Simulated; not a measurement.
LiAg (CsCl type, Pm-3m), PBE in a plane-wave PAW code, all energies at zero smearing, with the estimated change up to a 700 eV cutoff added, with one set of potentials and settings (totals compare only within such a set). Cell of 2 atoms (1 Li, 1 Ag): -7795.695 eV.

```tsv
element	reference phase	E (eV/atom)
Li	Fm-3m, 1 atoms in the cell	-204.6902
Ag	R-3m, 3 atoms in the cell	-7590.5531
```

Formation energy per atom, worked out: (-7795.695 − 1×(-204.6902) − 1×(-7590.5531))/2 = -0.226 eV/atom (-22 kJ per mol of atoms), at 0 K, without zero-point energy or fitted corrections.

The first step of the workflow began from a Materials Project structure, measured or hypothetical; the Crystallography Open Database files this formula in space group No. 221, but the cells were not matched. Whether it is the stable phase at ambient conditions was not checked. The PBE relaxation kept the symmetry of its start; whether a distortion lowers the energy is not shown. No spin polarisation was allowed. The references are the lowest solids computed at this level, not always the standard phases.

Potentials: the later of the program's two PAW sets.
